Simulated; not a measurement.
AgI (zinc blende)

```
AgI
1.0
    0.00000     3.28817     3.28817
    3.28817     0.00000     3.28817
    3.28817     3.28817     0.00000
I Ag
1 1
Cartesian
  4.93225   4.93225   4.93225
  0.00000   0.00000   0.00000
```

The slice is a {100} plane (indices of the conventional cell) through the point (0.000, 0.000, 0.000) (fractional), spanned by u = [100] and v = [0 1 -1] in vectors of this cell: u (4.65 Å) and v (4.65 Å, at 90° to u). It covers one period; positions are fractions (u, v).

These are r2SCAN (plane waves to 500 eV, PAW, scalar-relativistic) values and carry that method's errors. k mesh 9×9×9. Inside the PAW spheres the values are not all-electron values, and peaks at nuclei hang on which shells count as valence. AgI was relaxed with its symmetry unable to fall. Spin-orbit coupling is left out, though I is heavy.

Q: Sketch the electron localisation function (ELF) on this plane as a map.

A: 
| v \ u | 0.00 | 0.12 | 0.25 | 0.38 | 0.50 | 0.62 | 0.75 | 0.88 |
|---|---|---|---|---|---|---|---|---|
| 0.88 | 0.58 | 0.42 | 0.13 | 0.20 | 0.43 | 0.20 | 0.13 | 0.42 |
| 0.75 | 0.17 | 0.13 | 0.08 | 0.07 | 0.13 | 0.07 | 0.08 | 0.13 |
| 0.62 | 0.26 | 0.20 | 0.07 | 0.01 | 0.01 | 0.01 | 0.07 | 0.20 |
| 0.50 | 0.53 | 0.43 | 0.13 | 0.01 | 0.00 | 0.01 | 0.13 | 0.43 |
| 0.38 | 0.26 | 0.20 | 0.07 | 0.01 | 0.01 | 0.01 | 0.07 | 0.20 |
| 0.25 | 0.17 | 0.13 | 0.08 | 0.07 | 0.13 | 0.07 | 0.08 | 0.13 |
| 0.12 | 0.58 | 0.42 | 0.13 | 0.20 | 0.43 | 0.20 | 0.13 | 0.42 |
| 0.00 | x | 0.58 | 0.17 | 0.26 | 0.53 | 0.26 | 0.17 | 0.58 |

Values: electron localisation function (ELF). Points within 0.5 Å of a nucleus are blanked (x), as the pseudised field means little there.
